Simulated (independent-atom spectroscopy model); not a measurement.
**ZrHg₃S₂Cl₆: ion backscattering**

Material: ZrHg₃S₂Cl₆, density 4.739 g/cm³ (from a DFT-relaxed cell). Simulated ion backscattering from a thin film (Rutherford cross sections with L'Ecuyer screening, mean atomic weights, no energy loss or resonances); ideal resolution, and atoms about as light as the ion give no peak.

Conditions: 2 MeV ⁴He ions, scattering angle 170°.

```
energy (keV)  assignment  relative intensity  kinematic factor  cross section (b/sr)
        1215           S                 2.6            0.6076                 0.326
        1275          Cl                 8.9            0.6375                 0.370
        1680          Zr                 8.4            0.8401                  2.08
        1848          Hg               100.0            0.9238                  8.27
```
